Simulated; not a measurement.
AgW:
```
AgW
1.0
    0.00000     2.63322     2.63322
    2.63322     0.00000     2.63322
    2.63322     2.63322     0.00000
Ag W
1 1
Direct
  0.00000   0.00000   0.00000
  0.50000   0.50000   0.50000
```

Relaxed with PBEsol. Special points in fractions of this cell's reciprocal vectors: Γ (0.000, 0.000, 0.000); X (0.500, 0.000, 0.500); U (0.625, 0.250, 0.625); K (0.375, 0.375, 0.750); L (0.500, 0.500, 0.500); W (0.500, 0.250, 0.750).

Question: List the band energies nearest the Fermi level at these points for plane-wave PAW PBEsol with spin–orbit coupling.

Answer: In eV from the Fermi level; about four levels below and three above (degenerate sets whole), none deeper than 8.9 eV; points with the same levels are listed once.

```csv
k,below,above
Γ,-6.06 -6.06 -6.06 -6.06 -5.81 -5.81,0.53 0.53 0.53 0.53
X,-4.30 -4.30 -1.18 -1.18,0.16 0.16 1.09 1.09
U,-1.27 -1.27 -0.93 -0.93,0.16 0.16 1.02 1.02
L,-1.70 -1.70 -1.40 -1.40,0.58 0.58 0.91 0.91
W,-0.88 -0.88 -0.80 -0.80,1.26 1.26 2.84 2.84
```

Space group Fm-3m (rock salt). The start of the workflow was typed in or built on a structure type; neither database checked (COD, Materials Project) lists it. Whether it is the stable phase at ambient conditions was not checked. The cell was relaxed with PBEsol under the symmetry of its start. At this level the phase is mechanically unstable. No spin polarisation was allowed. Its formation energy is positive at this level, so it is also unstable against separation into the elements.

Potentials: the later of the program's two PAW sets.
